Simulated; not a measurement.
## Relaxation of Al₂InPd₃

Method: DFT PBE, scalar-relativistic, plane waves, PAW. Settings: 420 eV cutoff, 9×9×6 k-mesh, Gaussian smearing of 0.10 eV, no spin polarisation.

What was changed: 2 of 3 In sites taken by Al, cell and atoms relaxed.

Command:

```bash
dft run input.yaml --threads 1 --pin off --max-ram 2560MiB --backend cpu --events-out ev --progress --plain --runs-dir out
```

Input:

```yaml
crystal:
  lattice:
    - [0.0, -3.1527259958, 3.1527259958]
    - [-3.1527259958, 3.1527259958, 0.0]
    - [-3.1527259958, -3.1527259958, -3.1527259958]
  atoms:
    - { symbol: Al, position: [0.6666666667, 0.3333333333, 0.6666666667] }
    - { symbol: In, position: [0.3333333333, 0.6666666667, 0.3333333333] }
    - { symbol: Al, position: [0.0, 0.0, 0.0] }
    - { symbol: Pd, position: [0.6666666667, 0.3333333333, 0.1666666667] }
    - { symbol: Pd, position: [0.3333333333, 0.6666666667, 0.8333333333] }
    - { symbol: Pd, position: [0.0, 0.0, 0.5] }
basis:
  ecutwfc: 420
kpoints:
  mp_grid: { grid: [9, 9, 6] }
hamiltonian:
  xc: pbe
scf:
  occupations: { method: gaussian, width: 0.1 }
output:
  forces: true
  stress: true
  eigenvalues: true
relax:
  adjacent_minimum: "off"
  f_tol: 0.015
  max_steps: 60
  cell: { stress_tol: 0.15 }
```

F is the free energy. Steps run on the plane waves of an earlier cell, but the last one, and at times one on the way, on a freshly chosen basis, so a repeated geometry can differ a little in energy.

Steps:

| step | F − F(1) (eV) | largest force component (eV/Å) | V (Å³/atom) | P (GPa) |
| --- | --- | --- | --- | --- |
| 1 | 0.0000 | 0.379 | 15.669 | 1.12 |
| 2 | -0.1013 | 0.204 | 15.890 | -1.09 |
| 3 | -0.1529 | 0.183 | 15.557 | 3.16 |
| 4 | -0.1944 | 0.028 | 15.838 | 0.15 |
| 5 | -0.1996 | 0.008 | 15.897 | 0.06 |
| 6 | -0.2003 | 0.008 | 15.897 | 0.06 |

Relaxed structure:

```cif
data_structure
_symmetry_space_group_name_H-M 'P 1'
_symmetry_Int_Tables_number 1
_cell_length_a 4.3872
_cell_length_b 4.3872
_cell_length_c 5.7222
_cell_angle_alpha 90.000
_cell_angle_beta 90.000
_cell_angle_gamma 120.000
_cell_volume 95.38
loop_
_atom_site_label
_atom_site_type_symbol
_atom_site_fract_x
_atom_site_fract_y
_atom_site_fract_z
_atom_site_occupancy
Al1 Al 0.66667 0.33333 0.66279 1
In1 In 0.33333 0.66667 0.33333 1
Al2 Al 0.00000 0.00000 0.00388 1
Pd1 Pd 0.66667 0.33333 0.11368 1
Pd2 Pd 0.33333 0.66667 0.83333 1
Pd3 Pd 0.00000 0.00000 0.55298 1
```

It takes space group P-3m1 (No. 164, trigonal). Conventional cell: a = 4.387 Å, b = 4.387 Å, c = 5.722 Å, α = 90.00°, β = 90.00°, γ = 120.00°. Al (site symmetry 3m) is surrounded by 7 Pd at 2.58 to 2.71 Å. Around In (site symmetry -3m) lie 8 Pd at 2.83 to 2.86 Å and 6 Al at 3.16 Å. Around Pd (site symmetry 3m) lie 4 Al at 2.58 to 2.61 Å and 3 In at 2.83 Å. Pd (site symmetry -3m) is surrounded by 6 Al at 2.71 Å and 2 In at 2.86 Å and 6 Pd at 3.00 Å.

The run converged. The run took 44 s on 1 thread of Intel(R) Xeon(R) 6975P-C (Granite Rapids), on a shared host, peak memory 0.56 GiB.